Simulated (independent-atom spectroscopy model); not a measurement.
# HoRh: electron backscattering and penetration

Material: HoRh, density 11.437 g/cm³ (from a cell in the Crystallography Open Database). Monte Carlo simulation with 6000 electron tracks, free-atom Dirac elastic cross sections and the Joy-Luo stopping power; no straggling, secondaries or channelling.

Beam tilt 60° from the normal.

```
beam (keV)  backscatter coefficient  mean exit energy / beam energy  depth holding 99 % of tracks (nm)  median deposition depth (nm)  radius holding 90 % of exits (nm)
         5                     0.58                            0.78                                 90                            22                                 53
         7                     0.59                            0.79                                150                            37                                 85
        50                     0.62                            0.83                               3400                           890                               1800
```

Run: 1.6 s of CPU time on 1 thread of Intel(R) Xeon(R) Processor @ 2.60GHz (shared host), peak memory 0.87 GiB.
